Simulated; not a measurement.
## r2SCAN + rVV10 volumes against measured ones

Plane waves and PAW to 500 eV, scalar-relativistic (no spin–orbit coupling). k-meshes: Th2Au 6×6×6, Th2Ga 6×6×6, Th2N3 8×8×4, ThAs 8×8×8, ThOs2 6×6×6. Gaussian smearing of 0.05 eV, spin: none. Each cell was relaxed to zero pressure and fitted.

```json
{"compound": "Th2Au", "space group": "I4/mcm", "measured volume (Å³/atom)": "27.79"}
{"compound": "Th2Ga", "space group": "I4/mcm", "measured volume (Å³/atom)": "27.75"}
{"compound": "Th2N3", "space group": "P-3m1", "measured volume (Å³/atom)": "16.17"}
{"compound": "ThAs", "space group": "Fm-3m", "measured volume (Å³/atom)": "26.62"}
{"compound": "ThOs2", "space group": "Fd-3m", "measured volume (Å³/atom)": "19.13"}
```

Q: How far off is r2SCAN + rVV10?

A: 
```
compound  computed V0 (Å³/atom)  error (%)  B0 (GPa)
   Th2Au                  27.44       -1.3        86
   Th2Ga                  27.28       -1.7        78
   Th2N3                  16.12       -0.3       158
    ThAs                  26.91       +1.1       108
   ThOs2                  18.79       -1.8       230
```

Over these 5 crystals the mean error is -0.8 % and the mean absolute one 1.2 %. The measured cells are mostly at room temperature, the calculation at zero kelvin without zero-point motion; part of the error can come from the PAW datasets, made for PBE, and from the spin–orbit coupling left out. Runs with a U, poor fits and states in doubt are left out.

Caveats: the cell was built from a structure type's sites at the measured volume (Th2N3, ThAs, ThOs2).

Time and hardware: 30 of the runs behind this (inputs of 2 to 6 atoms) took 1.7 to 24 s of wall time each (median 9.3 s), on 4 to 8 threads of Arm Neoverse V1 or Arm Neoverse V2. Launch command of the longest: `dft run input.yaml --threads 8 --pin off --max-ram 12288MiB --backend cpu --events-out ev --progress --plain --runs-dir out`. The hosts were shared with other jobs. The program was a development build.
